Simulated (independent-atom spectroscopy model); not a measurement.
Simulated without chemical shifts from Dirac-Slater cross sections, dipole angular factors and TPP-2M paths; analyser transmission is flat. The TPP-2M gap parameter is set to 0, which shortens the paths if the solid is an insulator. At this photon energy non-dipole terms are ignored and TPP-2M is extrapolated. Listed are full shells bound by more than 14 eV, with kinetic energy above 150 eV and area above 1 % of the strongest (a doublet is listed only if both partners pass the cuts on binding and kinetic energy, and then whole if its stronger partner passes 1 %); Auger lines and the 2s levels of N, O and F are left out, and shallow levels are bands in real solids. Conditions: photon energy 5414.7 eV, 90° between source and analyser; density 5.356 g/cm³.

Q: Every element of the compound shows at least one peak. Which elements are present, and in what ratio?

```tsv
binding energy (eV)	relative intensity
21.1	5.2
37.5	2.5
120.5	19.8
162.5	1.7
163.6	0.89
224.6	23.4
230.9	10.1
243.3	12.9
319.2	13.6
980.4	56.0
1003.3	40.9
1297.0	92.5
1403.0	49.3
1575.0	44.0
2472.0	100.0
```

In this model the signal per atom, relative to the largest, is 1.00 for the peak at 1297.0, 0.721 for the peak at 2472.0.

A: Nd₂S₃. Assignments: 21.1 Nd 5p, 37.5 Nd 5s, 120.5 Nd 4d, 162.5 S 2p3/2, 163.6 S 2p1/2, 224.6 Nd 4p3/2, 230.9 S 2s, 243.3 Nd 4p1/2, 319.2 Nd 4s, 980.4 Nd 3d5/2, 1003.3 Nd 3d3/2, 1297.0 Nd 3p3/2, 1403.0 Nd 3p1/2, 1575.0 Nd 3s, 2472.0 S 1s. Intensity over signal per atom gives Nd 92.5/1.00 ≈ 92, S 100.0/0.721 ≈ 140, in the ratio 2 : 3.
